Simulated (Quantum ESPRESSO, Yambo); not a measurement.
# G0W0 results for BP

BP is taken in the hexagonal space group P6₃mc (No. 186), the wurtzite structure, Pearson symbol hP4. Lattice parameters: a = b = 3.1883 Å, c = 5.2901 Å, α = β = 90.00°, γ = 120.00°. B on 2b sees 4 P at 1.957–1.979 Å (tetrahedral). P on 2b is coordinated by 4 B at 1.957–1.979 Å (tetrahedral). (Neighbours: up to the widest gap in distance over summed covalent radii, below 1.35, at either atom.)

The geometry is that of Materials Project entry mp-1008559, symmetrised and not relaxed again.

Starting point: PBE (pw.x of Quantum ESPRESSO, ONCV potentials, no spin-orbit coupling). G0W0 in Yambo: 6×6×4 Γ-centred k mesh, 84 bands and a 8 Ry block in the screening, 84 bands in G with the Bruneval-Gonze terminator, plasmon pole fitted at 27.2 eV.

```yaml
PBE gap along the band path: 1.04 eV
PBE gap between the mesh's edge points (Γ → K): 1.04 eV
G0W0 gap between the same points: 1.66 eV
PBE smallest direct gap on the mesh (at Γ): 2.75 eV
G0W0 direct gap at that point: 3.53 eV
```

```csv
k point,band,E PBE (eV),E QP (eV),shift (eV),Z
Γ,VB,0.00,-0.46,-0.46,0.80
Γ,CB,2.75,3.07,0.32,0.80
A,VB,-1.29,-1.83,-0.54,0.79
A,CB,3.70,4.03,0.34,0.80
M,VB,-2.07,-2.67,-0.59,0.79
M,CB,1.19,1.40,0.21,0.81
L,VB,-3.34,-3.98,-0.64,0.78
L,CB,2.18,2.41,0.22,0.81
K,VB,-4.81,-5.51,-0.70,0.78
K,CB,1.04,1.19,0.16,0.82
H,VB,-2.86,-3.48,-0.63,0.79
H,CB,3.15,3.46,0.31,0.80
```

Energies count from the PBE valence-band maximum.

Nearest settings tried, and what they do to the gap: 29 bands in W, 29 bands in G: +8 meV; 1 Ry block (9 vectors against 147): -251 meV. Not varied: mesh. So the settings aren't converged at that level.

This is not the ordinary phase of the substance; no match was found in the copy of COD used, and its stability was not checked.
